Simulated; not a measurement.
## CsH (Fm-3m) at 3 levels of theory

One geometry, relaxed with PBE; plane waves with PAW potentials, scalar-relativistic unless the row names spin-orbit coupling. Gaps are the least over mesh and band path; pressure is positive in compression, and isn't given for hybrids.

```
Cs H
1.0
     2.27756    1.31495    3.71396
    -2.27756    1.31495    3.71396
     0.00000   -2.62990    3.71396
Cs H
1 1
Direct
  0.50000 0.50000 0.50000
  0.00000 0.00000 0.00000
```

```json
{"level": "PBE", "cutoff (eV)": "420", "k mesh": "9×9×9", "gap (eV)": "2.36", "pressure (GPa)": "0.0"}
```

What comes out on the same cell with HSE06, PBE with spin-orbit coupling?

| level | cutoff (eV) | k mesh | gap (eV) | pressure (GPa) |
| --- | --- | --- | --- | --- |
| HSE06 | 420 | 6×6×6 | 3.28 | - |
| PBE with spin-orbit coupling | 420 | 9×9×9 | 2.36 | 0.0 |

Spin-orbit coupling matters for the bands of heavy elements and enters only rows that name it.

The cell was reached from a generator's guess, though it ends in a space group that the Crystallography Open Database lists for this formula.

Wall time of the runs with 2 atoms in the input, where recorded: PBE cell relaxation, 7.4 s; PBE single point, 12 s; PBE single point with spin-orbit coupling, 18 s; HSE06 single point, 4.1 min. They ran on one thread of Intel Xeon 6975P-C (Granite Rapids). This isn't a like-for-like benchmark. The hosts were shared, and the program was a development build.
